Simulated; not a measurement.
Relaxed-ion elastic tensor of Al (simple cubic, space group No. 221) in GPa (Voigt order), plane-wave PAW PBEsol; density 2.27 g/cm³, 19.71 Å³ per atom.

```
  153   15.2   15.2    0.0    0.0    0.0
 15.2    153   15.2    0.0    0.0    0.0
 15.2   15.2    153    0.0    0.0    0.0
  0.0    0.0    0.0  -21.0    0.0    0.0
  0.0    0.0    0.0    0.0  -21.0    0.0
  0.0    0.0    0.0    0.0    0.0  -21.0
```

Q: Is the crystal mechanically stable?

A: No: the smallest eigenvalue of C is -21.0 GPa.

Space group Pm-3m (simple cubic). The start of the workflow was typed in or built on a structure type; neither database checked (COD, Materials Project) lists it. It is not the phase usual at ambient conditions (space group No. 225). The cell was relaxed with PBEsol under the symmetry of its start. At this level the phase is mechanically unstable. As this level gives no gap, shear constants depend on the k-mesh and smearing (Fermi–Dirac, 0.1 eV here).

Potentials: the earlier of the program's two PAW sets. The files were generated under PBE; for other functionals the program regenerates the frozen cores, and for LDA and PBEsol the local potential too.
